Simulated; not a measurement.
C:
```xyz
12
Lattice="2.5077 0.0000 0.0000 -1.2539 2.1717 0.0000 0.0000 0.0000 12.3681" Properties=species:S:1:pos:R:3 pbc="T T T"
C      1.2539     0.7239     4.3897
C      0.0000     1.4478     7.9784
C      0.0000     1.4478    10.5738
C      1.2539     0.7239     1.7943
C      1.2539     0.7239     0.2569
C      0.0000     1.4478    12.1112
C      0.0000     1.4478     6.4409
C      1.2539     0.7239     5.9272
C      0.0000     0.0000     8.4952
C      0.0000     0.0000     3.8729
C      0.0000     0.0000     2.3112
C      0.0000     0.0000    10.0569
```

Relaxed with PBEsol. Independent-particle spectrum: no excitons, no local fields, no scissors shift; 0.1 eV broadening; ε₁ of the summed bands alone.

Task: Tabulate the dielectric function from DFT-PBEsol with PAW potentials.

Result: 

| E (eV) | ε₁ xx | ε₂ xx | ε₁ zz | ε₂ zz |
|---|---|---|---|---|
| 0.0 | 5.76 | 0.00 | 5.90 | 0.00 |
| 0.3 | 5.76 | 0.00 | 5.90 | 0.00 |
| 0.6 | 5.78 | 0.00 | 5.92 | 0.00 |
| 0.9 | 5.79 | 0.00 | 5.94 | 0.00 |
| 1.2 | 5.82 | 0.00 | 5.97 | 0.00 |
| 1.5 | 5.86 | 0.00 | 6.01 | 0.00 |
| 1.8 | 5.91 | 0.00 | 6.06 | 0.00 |
| 2.1 | 5.96 | 0.00 | 6.12 | 0.00 |
| 2.4 | 6.03 | 0.00 | 6.20 | 0.00 |
| 2.7 | 6.11 | 0.00 | 6.29 | 0.00 |
| 3.0 | 6.20 | 0.00 | 6.39 | 0.00 |
| 3.3 | 6.31 | 0.00 | 6.52 | 0.00 |
| 3.6 | 6.43 | 0.00 | 6.66 | 0.00 |
| 3.9 | 6.58 | 0.00 | 6.84 | 0.00 |
| 4.2 | 6.75 | 0.00 | 7.05 | 0.00 |
| 4.5 | 6.96 | 0.00 | 7.30 | 0.00 |
| 4.8 | 7.22 | 0.00 | 7.63 | 0.00 |
| 5.1 | 7.55 | 0.00 | 8.09 | 0.00 |
| 5.4 | 8.05 | 0.01 | 8.89 | 0.19 |
| 5.7 | 8.64 | 0.37 | 9.69 | 0.99 |
| 6.0 | 9.41 | 0.80 | 9.74 | 2.03 |
| 6.3 | 9.18 | 2.13 | 9.54 | 2.80 |
| 6.6 | 8.91 | 2.24 | 9.10 | 3.39 |
| 6.9 | 9.13 | 2.49 | 8.79 | 3.37 |
| 7.2 | 9.13 | 2.68 | 9.03 | 3.45 |
| 7.5 | 9.56 | 2.87 | 9.29 | 3.83 |
| 7.8 | 10.05 | 3.73 | 9.55 | 4.39 |
| 8.1 | 9.71 | 4.41 | 9.59 | 5.37 |
| 8.4 | 9.74 | 4.66 | 9.00 | 5.80 |
| 8.7 | 10.06 | 5.04 | 8.90 | 5.85 |
| 9.0 | 10.33 | 5.52 | 9.29 | 6.09 |
| 9.3 | 11.11 | 6.36 | 9.47 | 7.05 |
| 9.6 | 11.75 | 7.68 | 9.64 | 7.58 |
| 9.9 | 12.14 | 9.58 | 10.60 | 8.29 |
| 10.2 | 11.94 | 12.12 | 12.07 | 11.82 |
| 10.5 | 10.32 | 14.59 | 7.57 | 14.08 |
| 10.8 | 8.79 | 18.73 | 6.81 | 16.34 |
| 11.1 | 1.03 | 20.07 | 4.44 | 15.04 |
| 11.4 | -2.38 | 15.18 | -0.76 | 18.64 |
| 11.7 | -2.04 | 13.72 | -2.60 | 13.29 |
| 12.0 | -3.13 | 12.64 | -3.44 | 11.62 |

Task: From ε at 7.3 eV (xx: 9.23 + 2.73i), find n, k, the normal reflectivity and the absorption coefficient.

Result: n = 3.07, k = 0.443, R = 27 %, α = 2kE/ħc = 330000 cm⁻¹.

With all bands, ε∞ without local fields is 5.97 (xx = yy), 6.13 (zz). DFPT, with local fields, gives 5.81 (xx = yy), 5.97 (zz).

Space group P6_3/mmc. The workflow started from a Materials Project entry (that database holds measured and hypothetical structures alike). Its sites differ from those of the usual phase in this space group: another stacking or structure type. The PBEsol relaxation kept the symmetry of its start; its stability against distortions is not shown here.

Potentials: the earlier of the program's two PAW sets. The files were generated under PBE; for other functionals the program regenerates the frozen cores, and for LDA and PBEsol the local potential too.
